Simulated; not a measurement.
One crystal and one scan (energy against volume) at two levels, PBE (plane waves to 420 eV, PAW, scalar-relativistic) and r2SCAN (plane waves to 500 eV, PAW, scalar-relativistic), each from its own relaxed cell and on its own mesh. The cell shown is that of PBE.

AlV$_{2}$C (the known MAX phase V$_{2}$AlC, MAX-211 type, space group P6_3/mmc)

```yaml
crystal:
  lattice:
    - [2.90520, 0.00000, 0.00000]
    - [-1.45260, 2.51598, 0.00000]
    - [0.00000, 0.00000, 13.13458]
  atoms:
    - { symbol: Al, position: [0.33333, 0.66667, 0.75000] }
    - { symbol: Al, position: [0.66667, 0.33333, 0.25000] }
    - { symbol: V, position: [0.33333, 0.66667, 0.08521] }
    - { symbol: V, position: [0.66667, 0.33333, 0.58521] }
    - { symbol: V, position: [0.66667, 0.33333, 0.91479] }
    - { symbol: V, position: [0.33333, 0.66667, 0.41479] }
    - { symbol: C, position: [0.00000, 0.00000, 0.00000] }
    - { symbol: C, position: [0.00000, 0.00000, 0.50000] }
```

This relaxed cell (volume V₀) is scaled evenly in all directions, its shape held. The atoms relax within the cell's symmetry.

Energies are smeared free energies. AlV2C is run without spin polarisation. The starting cell was built from the MAX-211 prototype, the structure in which this compound is known to form. AlV2C was relaxed with its symmetry unable to fall. With the shape held, the modulus is that of even scaling; a crystal free to change shape is softer. Percentages come from the unrounded values. Both scans cover V/V₀ from 0.900 to 1.100.

Results of PBE:

```
Quantity                                                                     Value
---------------------------------------------------------------------------  -----
Lattice constant a (Å)                                                       2.905
Relaxed volume (Å³/atom)                                                     12.00
Pressure at the smallest volume (GPa)                                         22.9
Energy cost of the largest compression (meV/atom)                               78
Energy cost of the largest expansion (meV/atom)                                 54
Bulk modulus at fixed cell shape B₀ (third-order Birch-Murnaghan fit) (GPa)  171.3
Pressure for 5 % compression (fit) (GPa)                                       9.9
```

Question: What does r2SCAN give for the same quantities?

Answer: 
```json
[
 {"quantity": "Lattice constant a (Å)", "r2SCAN": "2.885", "PBE − r2SCAN": "+0.020 (+0.7 %)"},
 {"quantity": "Relaxed volume (Å³/atom)", "r2SCAN": "11.82", "PBE − r2SCAN": "+0.18 (+1.6 %)"},
 {"quantity": "Pressure at the smallest volume (GPa)", "r2SCAN": "24.7", "PBE − r2SCAN": "-1.8 (-7 %)"},
 {"quantity": "Energy cost of the largest compression (meV/atom)", "r2SCAN": "83", "PBE − r2SCAN": "-5 (-6 %)"},
 {"quantity": "Energy cost of the largest expansion (meV/atom)", "r2SCAN": "57", "PBE − r2SCAN": "-3 (-7 %)"},
 {"quantity": "Bulk modulus at fixed cell shape B₀ (third-order Birch-Murnaghan fit) (GPa)", "r2SCAN": "185.6", "PBE − r2SCAN": "-14.3 (-7.7 %)"},
 {"quantity": "Pressure for 5 % compression (fit) (GPa)", "r2SCAN": "10.7", "PBE − r2SCAN": "-0.8 (-7 %)"}
]
```

PBE gives the higher value for: lattice constant a; relaxed volume. PBE gives the lower value for: pressure at the smallest volume; energy cost of the largest compression; energy cost of the largest expansion; bulk modulus at fixed cell shape B₀; pressure for 5 % compression.

(A scan under strain: stresses follow from slopes of the energy per volume, elastic moduli from its curvatures.)
